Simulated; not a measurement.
Coordination and ¹³⁵Ba quadrupole coupling in Ba6LiNb2IrCl2O12

Cell: a Materials Project structure (computed, not necessarily an observed phase), taken as it stands.

```cif
data_Ba6LiNb2IrCl2O12
_symmetry_space_group_name_H-M 'P3m1'
_symmetry_Int_Tables_number 156
_cell_length_a 5.9636
_cell_length_b 5.9636
_cell_length_c 15.5598
_cell_angle_alpha 90.000
_cell_angle_beta 90.000
_cell_angle_gamma 120.000
loop_
_atom_site_label
_atom_site_type_symbol
_atom_site_symmetry_multiplicity
_atom_site_Wyckoff_symbol
_atom_site_fract_x
_atom_site_fract_y
_atom_site_fract_z
Ba1 Ba 1 a 0.0000 0.0000 0.3809
Ba2 Ba 1 a 0.0000 0.0000 0.7872
Ba3 Ba 1 b 0.3333 0.6667 0.6405
Ba4 Ba 1 b 0.3333 0.6667 0.9187
Ba5 Ba 1 a 0.0000 0.0000 0.0359
Ba6 Ba 1 b 0.3333 0.6667 0.2072
Li Li 1 a 0.0000 0.0000 0.2094
Nb8 Nb 1 c 0.6667 0.3333 0.8173
Nb9 Nb 1 c 0.6667 0.3333 0.1829
Ir Ir 1 c 0.6667 0.3333 0.0011
Cl11 Cl 1 b 0.3333 0.6667 0.4253
Cl12 Cl 1 a 0.0000 0.0000 0.5816
O13 O 3 d 0.8216 0.6431 0.9130
O14 O 3 d 0.9936 0.4968 0.7590
O15 O 3 d 0.8307 0.6613 0.2469
O18 O 3 d 0.5149 0.0299 0.0883
```

One atom of each set is listed.

Method: Kohn–Sham DFT, PBE, plane waves and PAW, scalar-relativistic, 420 eV cutoff, Γ-centred 5×5×2 k-points, Fermi–Dirac smearing 0.02 eV.

Q(¹³⁵Ba) = 153.0 mb.

(1) Order the Ba environments from the weakest to the strongest quadrupole coupling.
A. Ba3: 3 O at 2.54 Å, 4 Cl at 3.35–3.56 Å
B. Ba4: 12 O at 2.99–3.24 Å
C. Ba2: 9 O at 2.69–3.01 Å, 1 Cl at 3.20 Å
D. Ba6: 9 O at 2.63–3.05 Å, 1 Cl at 3.39 Å
E. Ba1: 1 Li at 2.67 Å, 3 O at 2.72 Å; also 1 Cl at 3.12 Å
F. Ba5: 9 O at 2.66–3.10 Å, 1 Li at 2.70 Å

Answers

(1) D (0.623 MHz, η = 0.00), C (3.00 MHz, η = 0.00), B (17.2 MHz, η = 0.00), F (41.8 MHz, η = 0.00), E (47.9 MHz, η = 0.00), A (56.9 MHz, η = 0.00).

An axis of threefold or higher order runs through Ba6, Ba2, Ba4, Ba5, Ba1 and Ba3, so V_zz lies along it and η is zero.

The largest force is 0.5 eV/Å, so the atoms aren't at the calculated equilibrium and relaxing them would move these values. Without spin–orbit coupling (the program notes it for Ba) the gradients can shift by some per cent, and by up to a factor of two, as the program warns.

Timing: the run behind this (24 atoms in its input) needed 2.2 min on 2 threads of Intel Xeon at 2.5 GHz (Skylake/Cascade Lake), with a peak memory of 1.3 GiB. Command: `dft run input.yaml --threads 2 --pin off --max-ram 5120MiB --backend cpu --events-out ev --progress --plain --runs-dir out`. The host was shared with other jobs. The program was a development build.
